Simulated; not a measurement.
**CsGeI3: computed property card**

CsGeI3:
```
CELL_PARAMETERS angstrom
      4.12292     2.38037     3.39397
     -4.12292     2.38037     3.39397
      0.00000    -4.76074     3.39397
ATOMIC_POSITIONS crystal
  I  0.50819 0.00920 0.50819
  I  0.50819 0.50819 0.00920
  I  0.00920 0.50819 0.50819
  Cs 0.00964 0.00964 0.00964
  Ge 0.52680 0.52680 0.52680
```

Space group R3m (No. 160); conventional cell a = b = 8.246 Å, c = 10.182 Å, α = β = 90.00°, γ = 120.00°.

Method: PBEsol (plane waves, PAW). Geometry: relaxed at this level of theory. Other levels are named where they apply.

Cell and energy:

| Quantity | Result |
|---|---|
| Volume per atom | 39.97 Å³ |
| Density | 4.87 g/cm³ |
| Formation energy from the elements (no fitted shifts) | -0.84 eV/atom |

Electronic structure:

| Quantity | Value |
|---|---|
| Band gap | 0.40 eV (smallest direct gap 0.41 eV) |
| Valence-band maximum | at T |
| Conduction-band minimum | on the H0–L line, 2 % of the way from H0 (k = 0.482, -0.499, -0.484 in fractions of the reciprocal vectors) (6 equivalent valleys) |
| Electron effective mass | 0.085, 0.12, 5.0 mₑ (principal values) |
| Hole effective mass | 0.041, 0.057, 0.057 mₑ (principal values) |
| HSE06 gap on the PBEsol cell | 0.66 eV |
| Gap with spin–orbit coupling | 0.20 eV |

Mechanics:

| Quantity | Value |
|---|---|
| Bulk modulus (Birch–Murnaghan fit) | 16.0 GPa |
| Pressure derivative B′ | 9.4 |
| Elastic constants (relaxed ions, GPa) | C11 = 32.4, C12 = 10.1, C13 = 9.3, C14 = 1.9, C33 = 20.8, C44 = 7.9 |
| Mechanical stability | stable (all eigenvalues of C positive) |
| Hill bulk and shear moduli | 15.5 and 8.9 GPa |
| Young's modulus | 22.4 GPa |
| Poisson's ratio | 0.26 |
| Debye temperature from the elastic constants | 131 K |
| Piezoelectric stress constants (proper, relaxed ions, C/m²) | e15 = e24 = 2.06, e16 = e21 = 0.76, e22 = -0.76, e31 = e32 = 0.85, e33 = 1.99 |

Dielectric response:

| Property | Value |
|---|---|
| Electronic dielectric constant ε∞ (DFPT) | 10.4 (xx = yy), 10.6 (zz) |
| Born charges (a third of the trace) | I -2.40, Cs +1.37, Ge +5.81 e |

Phonons:

| Property | Result |
|---|---|
| Highest zone-centre frequency (without LO–TO term) | 10.5 meV |
| Zone-centre stability | no imaginary mode at Γ |

The workflow started from an entry of the Crystallography Open Database (COD, 293 K). Its standing as an ambient phase is unchecked. The cell was relaxed with PBEsol under the symmetry of its start. Signs of piezoelectric constants follow the polarity of the cell as given. The references are the lowest solids computed at this level, not always the standard phases. Scalar-relativistic: spin–orbit coupling is off unless named, which matters more the heavier the elements.

Potentials: the later of the program's two PAW sets.
